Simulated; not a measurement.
From formation energies to a reaction energy: Ge5F

The calculation used DFT PBE, scalar-relativistic, plane waves, PAW. All cells share a 420 eV cutoff and Γ-centred k meshes spaced at most about 0.3 Å⁻¹ (about 0.25 or finer for metals, 2π included). No spin polarisation.

The zero of energy is the elements' standard structures at the same level (F₂ as a molecule); no fitted shifts are applied.

Temperature and zero-point effects are left out. Weakly bound directions are ill-defined at this level, which has no dispersion term (GeF2 P2_12_12_1).

A trial structure of Ge5F (reached from: random cell; relaxed: space group P6/mmm (No. 191), a = 4.662 Å, c = 5.524 Å) has a formation energy of -0.114 eV/atom. It holds Ge–Ge nets (shortest 2.62 Å). At its composition the lowest mixture among the elements and 5 reference phases computed alike (others may be missing) consists of these:

| phase | source | ΔE_f (eV/atom) |
| --- | --- | --- |
| Ge (solid) | element | -0.003 |
| GeF2 (P2_12_12_1) | COD | -2.095 |

The lowest database cell of Ge (-0.003) lies slightly below the reference, hence the non-zero entry.

**Question.** Write the balanced decomposition and find its energy per atom, per formula unit and per mole of formula units.

**Answer.** Balancing Ge and F gives 2 Ge5F → 9 Ge + GeF2. The left side holds 12 atoms, and the products take 9/12 (Ge) and 3/12 (GeF2) of them. The mixture therefore lies at 9/12 × (-0.003) + 3/12 × (-2.095) = -0.526 eV/atom. The reaction energy is -0.526 − (-0.114) = -0.412 eV/atom. Times 6 atoms that is -2.472 eV per Ge5F, and times 96.485 it is -239 kJ per mole of Ge5F. Decomposition is downhill, so the trial structure is unstable against this mixture.
